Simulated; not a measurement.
One crystal and one scan (energy over volume and axial ratio) at two levels, PBE (plane waves to 420 eV, PAW, scalar-relativistic) and PBEsol (plane waves to 420 eV, PAW, scalar-relativistic), each from its own relaxed cell and on its own mesh. The cell shown is that of PBE.

hypothetical BeS (space group P6_422)

```yaml
crystal:
  lattice:
    - [3.45194, 0.00000, 0.00000]
    - [-1.72597, 2.98947, 0.00000]
    - [0.00000, 0.00000, 7.81166]
  atoms:
    - { symbol: Be, position: [0.00000, 0.50000, 0.33333] }
    - { symbol: Be, position: [0.50000, 0.50000, 0.66667] }
    - { symbol: Be, position: [0.50000, 0.00000, 0.00000] }
    - { symbol: S, position: [0.00000, 0.50000, 0.83333] }
    - { symbol: S, position: [0.50000, 0.50000, 0.16667] }
    - { symbol: S, position: [0.50000, 0.00000, 0.50000] }
```

Two coordinates are scanned: the volume, and the ratio of the stretch along z (the conventional c axis) to the stretch across it. Atoms keep their fractional coordinates.

The energy includes the smearing's −TS. BeS was placed on the given prototype; in this space group it isn't among the measured cells at hand, so it is a hypothetical phase, unless it forms under other conditions; the measured ambient cells at hand have space group No. 216. BeS was relaxed with its symmetry unable to fall. The relaxation of BeS began in P3_121 and ended in this group. Percentages come from the unrounded values. Both scans cover V/V₀ from 0.960 to 1.040 and (c/a)/(c/a)₀ from 0.920 to 1.080.

| quantity | PBE | PBEsol | PBE − PBEsol |
|---|---|---|---|
| Lattice constant a (Å) | 3.452 | 3.424 | +0.028 (+0.8 %) |
| Lattice constant c (Å) | 7.812 | 7.746 | +0.066 (+0.9 %) |
| Relaxed volume (Å³/atom) | 13.44 | 13.10 | +0.34 (+2.5 %) |
| Band gap of the relaxed cell, no spin-orbit coupling (eV) | 2.67 | 2.48 | +0.19 (+7 %) |
| Modulus against c/a change at fixed volume, (3/4V)·∂²E/∂(ln c/a)² (fit, atoms clamped) (GPa) | 78 | 77 | +1 (+1 %) |

PBE gives the higher value for: lattice constant a; lattice constant c; relaxed volume; band gap of the relaxed cell, no spin-orbit coupling. They agree on: modulus against c/a change at fixed volume (within 1.5 %).

(Under strain, the slope of the energy per volume gives the stress and its curvature an elastic modulus.)
